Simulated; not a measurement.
CdGaO3:
Space group P4mm (No. 99); a = 3.397 Å, b = 3.397 Å, c = 5.055 Å, α = 90.00°, β = 90.00°, γ = 90.00°

```
atom  site  symmetry       x       y       z
----  ----  --------  ------  ------  ------
Ga      1b       4mm  0.5000  0.5000  0.6284
Cd      1a       4mm  0.0000  0.0000  0.1442
O       2c      2mm.  0.0000  0.5000  0.4659
O       1b       4mm  0.5000  0.5000  0.9857
```

Relaxed with LDA.

Q: Which orbitals make up the states near the Fermi level in plane-wave PAW LDA?

A: Within 0.5 eV of the Fermi level: O 2p 95 %. Projections are on Löwdin-orthogonalised atomic valence shells; empty p or d shells of many metals are not among them.

Q: Tabulate the density of states.

A: States/eV per cell of 5 atoms, in 0.25 eV bins, energy from the Fermi level.

```tsv
E (eV)	total	O 2p	Cd 4d	Cd 5s
-7.85	0.29	0.18	0.03	0.00
-7.60	0.38	0.22	0.05	0.00
-7.35	0.47	0.26	0.09	0.00
-7.10	0.67	0.31	0.22	0.00
-6.85	3.43	0.81	2.35	0.03
-6.60	6.99	1.07	5.67	0.04
-6.35	17.39	1.71	15.24	0.04
-6.10	8.51	0.50	7.84	0.03
-5.85	3.90	0.42	3.30	0.01
-5.60	1.45	0.58	0.60	0.02
-5.35	1.84	0.95	0.43	0.08
-5.10	1.50	0.86	0.21	0.06
-4.85	1.00	0.60	0.07	0.04
-4.60	0.14	0.09	0.03	0.01
-4.35	2.87	1.96	0.39	0.26
-4.10	4.06	2.69	0.50	0.38
-3.85	1.79	1.26	0.18	0.10
-3.60	2.07	1.53	0.19	0.04
-3.35	3.75	2.78	0.33	0.08
-3.10	3.02	2.29	0.18	0.07
-2.85	3.14	2.43	0.15	0.10
-2.60	2.24	1.72	0.10	0.10
-2.35	1.19	0.93	0.05	0.05
-2.10	4.32	3.55	0.18	0.09
-1.85	2.82	2.39	0.12	0.05
-1.60	3.64	3.17	0.15	0.05
-1.35	3.23	2.87	0.12	0.03
-1.10	6.00	5.42	0.20	0.05
-0.85	3.72	3.40	0.13	0.02
-0.60	4.94	4.58	0.20	0.01
-0.35	4.71	4.39	0.21	0.00
-0.10	2.67	2.55	0.06	0.00
0.15	1.85	1.79	0.03	0.00
0.40	1.04	1.01	0.02	0.00
0.65	0.70	0.69	0.01	0.00
0.90	0.09	0.09	0.00	0.00
1.15	0.02	0.00	0.00	0.01
1.40	0.04	0.01	0.00	0.02
1.65	0.07	0.01	0.00	0.03
1.90	0.09	0.02	0.00	0.04
2.15	0.13	0.03	0.00	0.05
2.40	0.16	0.04	0.00	0.06
2.65	0.21	0.06	0.00	0.08
2.90	0.27	0.08	0.00	0.10
3.15	0.31	0.09	0.00	0.12
3.40	0.43	0.11	0.00	0.19
3.65	0.53	0.13	0.00	0.25
3.90	0.68	0.16	0.00	0.33
4.15	0.88	0.21	0.00	0.45
4.40	1.33	0.34	0.00	0.67
4.65	1.09	0.30	0.00	0.54
```

The start of the workflow was typed in or built on a structure type; neither database checked (COD, Materials Project) lists it. Whether it is the stable phase at ambient conditions was not checked. Symmetry was held in the LDA relaxation; its stability against distortions is not shown here. With an odd number of electrons in the cell and no spin polarisation, the count alone makes it a metal. Spin–orbit coupling is left out wherever it is not named.

Potentials: the earlier of the program's two PAW sets. The files were generated under PBE; for other functionals the program regenerates the frozen cores, and for LDA and PBEsol the local potential too.
